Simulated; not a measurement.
SiS:
```cif
data_S2Si2
_chemical_formula_sum 'Si2 S2'
_space_group_name_H-M_alt 'P 1'
_space_group_IT_number 1
_cell_length_a 4.27994
_cell_length_b 4.27994
_cell_length_c 3.83093
_cell_angle_alpha 90.000
_cell_angle_beta 90.000
_cell_angle_gamma 90.000
loop_
_space_group_symop_operation_xyz
  'x, y, z'
loop_
_atom_site_label
_atom_site_type_symbol
_atom_site_fract_x
_atom_site_fract_y
_atom_site_fract_z
_atom_site_occupancy
Si1 Si 0.00000 0.50000 0.26305 1
Si2 Si 0.50000 0.00000 0.73695 1
S1 S 0.50000 0.50000 0.00000 1
S2 S 0.00000 0.00000 0.00000 1
```

This is the LDA-relaxed structure.

**Question.** All from the unnamed program at the LDA level (PAW), unless another level is named. Estimate the electronic character.

**Answer.** metallic (no gap).

**Question.** Give the density of states at the Fermi level.

**Answer.** 0.15 states/eV per atom (mean over ±0.08 eV).

**Question.** Next, the formation energy from the elements (no fitted shifts)?

**Answer.** -0.8 kJ/mol of atoms.

Space group P4/nmm. The start of the workflow was typed in or built on a structure type; neither database checked (COD, Materials Project) lists it. Whether it is the stable phase at ambient conditions was not checked. Symmetry was held in the LDA relaxation; its stability against distortions is not shown here. A crystal of weakly bound layers computed without a dispersion correction: the cell and the soft elastic constants depend strongly on that. The references are the lowest solids computed at this level, not always the standard phases.

Potentials: the earlier of the program's two PAW sets. The files were generated under PBE; for other functionals the program regenerates the frozen cores, and for LDA and PBEsol the local potential too.
